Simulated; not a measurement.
A starting guess for Hf:

```yaml
crystal:
  lattice:
    - [3.20000, 0.00000, 0.00000]
    - [-1.60000, 2.77128, 0.00000]
    - [0.00000, 0.00000, 5.06240]
  atoms:
    - { symbol: Hf, position: [0.33333, 0.66667, 0.75000] }
    - { symbol: Hf, position: [0.66667, 0.33333, 0.25000] }
```

Question: What pressure does DFT-r²SCAN with PAW potentials find here?

Answer: -0.4 GPa.

Question: Cell and atoms are relaxed under the start's symmetry. What changes?

Answer: The volume shrinks by 0.4 % and the energy changes by 0 meV/atom; space group P6_3/mmc. Structure at the end of this first relaxation, on a 12×12×7 k-mesh:
```yaml
crystal:
  lattice:
    - [3.19718, 0.00000, 0.00000]
    - [-1.59859, 2.76884, 0.00000]
    - [0.00000, 0.00000, 5.05166]
  atoms:
    - { symbol: Hf, position: [0.33333, 0.66667, 0.75000] }
    - { symbol: Hf, position: [0.66667, 0.33333, 0.25000] }
```

The cell was relaxed with r²SCAN under the symmetry of its start. No spin polarisation was allowed. Spin–orbit coupling is left out wherever it is not named.

Potentials: the earlier of the program's two PAW sets. The files were generated under PBE; for other functionals the program regenerates the frozen cores, and for LDA and PBEsol the local potential too.
